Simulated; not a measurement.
All numbers below come from DFT PBE, scalar-relativistic, plane waves, PAW. No spin polarisation.

A search for Mg3ZrN3 relaxed 23 candidates briefly (structure types from databases with the species swapped and random cells on Wyckoff sites, of up to 7 atoms) and refined the best few, then tested the leader with random kicks and phonons.

The zero of energy is the elements' standard structures at the same level (N₂ as a molecule); no fitted shifts are applied.

**Question.** Which structure came out lowest?

**Answer.** Space group Pm-3m (No. 221), cubic, a = 4.464 Å. Mg is surrounded by 4 N at 2.23 Å, 4 Zr at 3.16 Å and 8 Mg at 3.16 Å; Zr is surrounded by 6 N at 2.23 Å and 12 Mg at 3.16 Å; N has 2 Zr at 2.23 Å and 4 Mg at 2.23 Å. It came from a random cell (R-3m). The next of the refined candidates lies 170 meV/atom higher. Its energy over the elements is −0.92 eV/atom, and it has no gap on the mesh. Its phonons show no imaginary mode on the q points computed. With its atoms moved at random it came back.

```yaml
crystal:
  lattice:
    - [4.46444, 0.00000, 0.00000]
    - [0.00000, 4.46444, 0.00000]
    - [0.00000, 0.00000, 4.46444]
  atoms:
    - { symbol: Mg, position: [0.00000, 0.50000, 0.00000] }
    - { symbol: Mg, position: [0.00000, 0.00000, 0.50000] }
    - { symbol: Mg, position: [0.50000, 0.00000, 0.00000] }
    - { symbol: Zr, position: [0.50000, 0.50000, 0.50000] }
    - { symbol: N, position: [0.50000, 0.00000, 0.50000] }
    - { symbol: N, position: [0.50000, 0.50000, 0.00000] }
    - { symbol: N, position: [0.00000, 0.50000, 0.50000] }
```

It is the lowest that this search found, not a proven ground state; larger cells weren't tried, and a mixture of other phases may lie lower. The runs of the search kept here took about 53 CPU minutes on Intel(R) Xeon(R) Platinum 8375C CPU @ 2.90GHz (Ice Lake), a shared host. Some types were kept out of the candidates beforehand, so the set may lack a known form.
